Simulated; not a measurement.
Input:

Input:
```yaml
crystal:
  lattice:
    - [0.0, 2.7349048811, 2.7349048811]
    - [2.7349048811, 0.0, 2.7349048811]
    - [2.7349048811, 2.7349048811, 0.0]
  atoms:
    - { symbol: Si, position: [0.5, 0.5, 0.5] }
    - { symbol: Si, position: [0.75, 0.75, 0.75] }
kpoints:
  mp_grid: { grid: [9, 9, 9] }
  band_path:
    path:
      - [[0.0, 0.0, 0.0], [0.5, 0.0, 0.5], [0.625, 0.25, 0.625]]  # Γ-X-U
      - [[0.375, 0.375, 0.75], [0.0, 0.0, 0.0], [0.5, 0.5, 0.5], [0.5, 0.25, 0.75], [0.5, 0.0, 0.5]]  # K-Γ-L-W-X
      - [VBM, CBM]
    npoints: 18
basis: { xc_grid: 2 }
hamiltonian:
  xc: pbe
  pseudopotentials: { paw: { folder: ./paw }, kind: paw }
scf:
  n_extra_bands: 8
  convergence: { dr2_threshold: 0.0000000001 }
  occupations: { method: fixed }
checkpoint: { write: static.run }
output:
  forces: true
  stress: true
  eigenvalues: true
  cutoff_correction: 700 eV
  dos:
    e_range: [-15.0, 12.0]
    de: 0.05
    nscf_kmesh: { grid: [13, 13, 13] }
    projected: { site_lists: { cell: [Si] } }
```

Output (shortened):

```
Pseudopotential: Si, paw, valence charge 4
Functional definition: PBE
Crystal: 2 atoms, lattice volume = 40.913 Å³
Basis set: ecut = 420 eV, 821 PW (Γ), exchange–correlation on 54×54×54 points (8 copies of the dense FFT grid, shifted against one another)
Bands: 12, of which v1, the nominal top of the filled ones, is band 4 counted from 1 (3 counted from 0)
Symmetry: 48 space group operations
Space group: Fd-3m (ITA 227), of the structure as read, at distance tolerance 3.4e-5 Å
k-points: 35 of 729
SCF iter   1: F=—  HF=-1271.789422 eV  |F-HF|=—  |Δ(HF+E_count)|=         —  Δρ=4.51e-2  dr2=7.54e-1  ethr=3.10e-3  ⟨swp⟩=4.4  Hψ=2440  notcnv=0  defer=196
preconditioner: auto → none
SCF iter   2: F=—  HF=-1271.643149 eV  |F-HF|=—  |Δ(HF+E_count)|=   1.46e-1  Δρ=2.01e-2  dr2=1.31e-1  ethr=3.10e-3  ⟨swp⟩=1.4  Hψ=720  notcnv=0  defer=196
SCF iter   3: F=—  HF=-1271.621675 eV  |F-HF|=—  |Δ(HF+E_count)|=   2.15e-2  Δρ=1.40e-3  dr2=5.19e-4  ethr=1.64e-3  ⟨swp⟩=2.0  Hψ=381  notcnv=0  defer=197
SCF iter   4: F=—  HF=-1271.622077 eV  |F-HF|=—  |Δ(HF+E_count)|=   4.02e-4  Δρ=2.36e-4  dr2=1.33e-5  ethr=6.49e-6  ⟨swp⟩=2.0  Hψ=529  notcnv=0  defer=204
SCF iter   5: F=—  HF=-1271.622092 eV  |F-HF|=—  |Δ(HF+E_count)|=   1.49e-5  Δρ=4.22e-5  dr2=8.00e-7  ethr=1.66e-7  ⟨swp⟩=2.4  Hψ=441  notcnv=0  defer=143
SCF iter   6: F=—  HF=-1271.622092 eV  |F-HF|=—  |Δ(HF+E_count)|=   4.29e-7  Δρ=5.45e-6  dr2=1.66e-8  ethr=1.00e-8  ⟨swp⟩=2.0  Hψ=454  notcnv=0  defer=112
SCF iter   7: F=-1271.622092 eV  HF=-1271.622092 eV  |F-HF|=4.73e-11  |Δ(HF+E_count)|=   2.09e-9  Δρ=2.94e-7  dr2=7.14e-11  ethr=1.25e-12  ⟨swp⟩=10.6  Hψ=3565  notcnv=0
SCF 1 converged in 7 iterations: F = -1271.622092 eV  dr2 = 7.14e-11
NSCF: frozen V_eff on 16 k-points
NSCF: frozen V_eff on 16 k-points
NSCF: frozen V_eff on 16 k-points
NSCF: frozen V_eff on 16 k-points
NSCF: frozen V_eff on 1 k-points
NSCF: frozen V_eff on 3 k-points
NSCF: frozen V_eff on 13 k-points
NSCF: frozen V_eff on 11 k-points
NSCF: frozen V_eff on 7 k-points
NSCF: frozen V_eff on 13 k-points
NSCF: frozen V_eff on 12 k-points
NSCF: frozen V_eff on 4 k-points
NSCF: frozen V_eff on 6 k-points
NSCF: frozen V_eff on 6 k-points
NSCF: frozen V_eff on 6 k-points
NSCF: frozen V_eff on 4 k-points
NSCF: frozen V_eff on 6 k-points
NSCF: frozen V_eff on 4 k-points
NSCF: frozen V_eff on 4 k-points
NSCF: frozen V_eff on 2 k-points
NSCF: frozen V_eff on 129 k-points
NSCF: frozen V_eff on 84 k-points
SCF converged after 7 iterations
Free energy (F): -1271.622092 eV
Harris-Foulkes:  -1271.622092 eV  (|F-HF|=4.73e-11)
Internal energy: -1271.622092 eV  (E = F + TS)
E sigma→0 (E₀):  -1271.622092 eV
Estimated correction to a cutoff of 700 eV: -0.000661 eV
Fermi energy:    5.996295 eV
--- Per-component energies (eV) ---
  E_band       = 7.942654
  E_kinetic    = 80.641531
  E_local      = -50.280658  (includes V_loc(G=0)·N_el)
  E_nonlocal   = 45.368302
  E_hartree    = 15.187501
  E_xc         = -112.538478
  E_vxc        = -95.003623  (∫ρ·V_xc dr)
  E_paw        = -1023.102582  (= ΣΔE_a)
  E_vpaw       = -3.157920  (= ΣTr[D̂ρ^β])
  E_aug_tail   = 0.000076  (compensation charges beyond the density's cutoff)
  E_ewald      = -226.897784
  E_smearing   =  0.000000  (= −TS)
  E_closure    =  0.000000  (closes the sum)
  Σ components = -1271.622092   (vs F -1271.622092, Δ=0.00e0)
  [band-id]    e_kinetic+e_local+e_nonlocal+2·e_hartree+e_vxc+e_vpaw+e_augmentation_tail = 7.942710   (vs E_band 7.942654, Δ=5.65e-5)
--- Forces (eV/Å), atoms counted from 1 ---
  atom   1  Si     0.00000000     0.00000000     0.00000000
  atom   2  Si     0.00000000     0.00000000     0.00000000
  max |Σ_I F_I| component: 6.48e-17 eV/Å
--- Stress (GPa, compression-positive) ---
        0.003058       0.000000       0.000000
        0.000000       0.003058       0.000000
        0.000000       0.000000       0.003058
  P = ⅓ Tr σ = 0.0031 GPa (0.031 kbar)
--- Band table (eV; the first three rows and the last of 35) ---
  k-point 0: bands = ["-5.8198", "5.9963", "5.9963", "5.9963", "8.5479", "8.5479", "8.5479", "9.1126", "13.7074", "13.7074", "13.8637", "17.1663"]
  k-point 1: bands = ["-5.6613", "4.6550", "5.7636", "5.7636", "8.4782", "8.8903", "8.8903", "10.2746", "13.3011", "13.3011", "14.5005", "16.6847"]
  k-point 2: bands = ["-5.1959", "2.6047", "5.3461", "5.3461", "8.0534", "9.4150", "9.4150", "12.2562", "13.0767", "13.0767", "15.0161", "17.1758"]
  k-point 34: bands = ["-2.1844", "-1.0434", "2.0343", "2.6634", "9.8311", "9.9450", "10.5612", "12.3006", "15.3059", "16.7294", "18.5084", "19.8665"]
```

Cost: around 8 core-seconds (rough) on shared cores.

Symmetry was held in the PBE relaxation.

Potentials: the earlier of the program's two PAW sets.

The program is a plane-wave DFT code.
